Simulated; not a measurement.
SiO2 (rutile), relaxed with HSE06 (plane waves, PAW): a = b = 4.1802 Å, c = 2.6616 Å, α = β = γ = 90.00°.

| Property | Result |
|---|---|
| gap (eV) | 7.77 |
| B₀ by P(V) fit (GPa) | 297 |

Task: The same phase is relaxed and computed with PBEsol in the same code. What are the cell and these values now?

Result: a = b = 4.195 Å, c = 2.678 Å, α = β = γ = 90.00°.

gap (eV): 5.35
B₀ by P(V) fit (GPa): 278

Not the usual ambient phase: SiO2, rutile. All cells were relaxed under the symmetry of their starts (and spin orders); stability against distortions was not tested throughout.

Potentials: the later of the program's two PAW sets.

The program is a plane-wave DFT code.
